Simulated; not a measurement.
VC:
```
VC
1.0
    0.00000     2.04379     2.04379
    2.04379     0.00000     2.04379
    2.04379     2.04379     0.00000
V C
1 1
Direct
  0.00000   0.00000   0.00000
  0.50000   0.50000   0.50000
```

Relaxed with LDA. Special points in fractions of this cell's reciprocal vectors: Γ (0.000, 0.000, 0.000); X (0.500, 0.000, 0.500); U (0.625, 0.250, 0.625); K (0.375, 0.375, 0.750); L (0.500, 0.500, 0.500); W (0.500, 0.250, 0.750).

Question: List the band energies nearest the Fermi level at these points for DFT-LDA with PAW potentials.

Answer: In eV from the Fermi level; about four levels below and three above (degenerate sets whole), none deeper than 8.9 eV; … stands for higher levels left out; points with the same levels are listed once.

```tsv
k	below	above
Γ	-1.18 -1.18 -1.18 -0.11 -0.11	…
X	-5.05 -3.58 -1.05 -1.05	0.93 1.75 1.75
U	-5.25 -5.03 -3.28	0.03 1.36 2.26
L	-7.85 -4.68 -4.68	1.15 1.15 2.69
W	-4.86 -4.86 -4.34	1.37 1.37 1.76
```

Space group Fm-3m (rock salt). Symmetry was held in the LDA relaxation; of distortions, only those at the zone centre were tested. The run is not spin-polarised.

Potentials: the later of the program's two PAW sets.
